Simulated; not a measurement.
A plane-wave DFT run (scalar-relativistic PAW potentials unless the input names others): input and command.

```yaml
crystal:
  lattice:
    - [6.2633552846, 0.0, 0.0]
    - [0.0, 6.2633552846, 0.0]
    - [0.0, 0.0, 6.2633552846]
  atoms:
    - { symbol: Cs, position: [0.0, 0.5, 0.5] }
    - { symbol: Cs, position: [0.5, 0.0, 0.5] }
    - { symbol: Cs, position: [0.5, 0.5, 0.0] }
    - { symbol: Tl, position: [0.0, 0.0, 0.0] }
basis:
  ecutwfc: 420
  ecutrho_ratio: 1
kpoints:
  mp_grid: { grid: [8, 8, 8] }
hamiltonian:
  xc: pbesol
scf:
  occupations: { method: gaussian, width: 0.1 }
  max_iter: 60
output:
  forces: true
  eigenvalues: true
  stress: true
```

```bash
dft run input.yaml --threads 1 --pin off --max-ram 1331MiB --backend cpu --events-out ev --progress --plain --runs-dir out
```

Abridged log:
```
Basis set: ecut = 420 eV, 4801 PW (Γ), exchange–correlation on 64×64×64 points (8 copies of the dense FFT grid, shifted against one another)
Bands: 24, of which v1, the nominal top of the filled ones, is band 20 counted from 1 (19 counted from 0)
Symmetry: 48 space group operations
k-points: 35 of 512
SCF iter   1: F=—  HF=-28052.702740 eV  |F-HF|=—  |Δ(HF+E_count)|=         —  Δρ=1.46e-3  dr2=7.35e-3  ethr=1.77e-3  ⟨swp⟩=7.1  Hψ=4049  notcnv=0
SCF iter   2: F=—  HF=-28052.701647 eV  |F-HF|=—  |Δ(HF+E_count)|=   1.09e-3  Δρ=8.06e-4  dr2=1.63e-3  ethr=1.84e-5  ⟨swp⟩=2.1  Hψ=1805  notcnv=0
SCF iter   3: F=—  HF=-28052.702065 eV  |F-HF|=—  |Δ(HF+E_count)|=   4.19e-4  Δρ=1.85e-4  dr2=2.54e-4  ethr=4.09e-6  ⟨swp⟩=2.8  Hψ=1568  notcnv=0
SCF iter   4: F=—  HF=-28052.702105 eV  |F-HF|=—  |Δ(HF+E_count)|=   4.02e-5  Δρ=7.69e-5  dr2=3.53e-5  ethr=6.34e-7  ⟨swp⟩=2.0  Hψ=906  notcnv=0
SCF iter   5: F=—  HF=-28052.702321 eV  |F-HF|=—  |Δ(HF+E_count)|=   2.16e-4  Δρ=3.90e-5  dr2=7.47e-6  ethr=8.82e-8  ⟨swp⟩=2.0  Hψ=1583  notcnv=0
SCF iter   6: F=—  HF=-28052.702330 eV  |F-HF|=—  |Δ(HF+E_count)|=   8.32e-6  Δρ=1.39e-5  dr2=1.84e-6  ethr=1.87e-8  ⟨swp⟩=2.0  Hψ=1461  notcnv=0
SCF iter   7: F=-28052.702330 eV  HF=-28052.702330 eV  |F-HF|=2.42e-8  |Δ(HF+E_count)|=   1.66e-7  Δρ=4.79e-6  dr2=7.66e-8  ethr=2.50e-10  ⟨swp⟩=5.3  Hψ=4102  notcnv=0
SCF 1 converged in 7 iterations: F = -28052.702330 eV  dr2 = 7.66e-8
SCF converged after 7 iterations
Free energy (F): -28052.702330 eV
Harris-Foulkes:  -28052.702330 eV  (|F-HF|=2.42e-8)
Internal energy: -28052.673939 eV  (E = F + TS)
E sigma→0 (E₀):  -28052.688134 eV
Entropy (-TS):   -0.028391 eV (-7.098 meV/atom)
Fermi energy:    5.058678 eV
--- Forces (eV/Å), atoms counted from 1 ---
  atom   1  Cs     0.00000000     0.00000000     0.00000000
  atom   2  Cs     0.00000000     0.00000000     0.00000000
  atom   3  Cs     0.00000000     0.00000000     0.00000000
  atom   4  Tl     0.00000000     0.00000000     0.00000000
--- Stress (GPa, compression-positive) ---
        0.128857       0.000000       0.000000
        0.000000       0.128857       0.000000
        0.000000       0.000000       0.128857
  P = ⅓ Tr σ = 0.1289 GPa (1.289 kbar)
```

Task: What is wrong with this input?

Result: The fault is a density cutoff too low for products of the waves, which reach up to 4 times the waves' cutoff (basis.ecutrho_ratio: not typed → 1, the first being the value of the sound run). Setting it back cures it. The log, from which this was withheld above, says: «Warning: basis.ecutrho_ratio = 1 (ecutrho = 420 eV) is below the records' recommended 1680 eV» «settings of this run that can trade accuracy for cost: basis.ecutrho_ratio < 4. Do not mix this run's numbers with those of runs without the same settings; the input reference describes each key» The run converged all the same, with an energy at zero smearing 17.74 meV/atom below the reference's, pressure 0.13 GPa, largest force 0.000 eV/Å, no gap on the mesh, so convergence alone doesn't show that an input is right. A reference run from the same start on usual settings converged with pressure 0.08 GPa, largest force 0.000 eV/Å, no gap on the mesh.

Of two timed runs behind this (inputs of 4 atoms), the shorter took 12 s of wall time and the longer 15 s, on one thread (processor not recorded). For example: PBEsol single point, 12 s. The program was a development build.
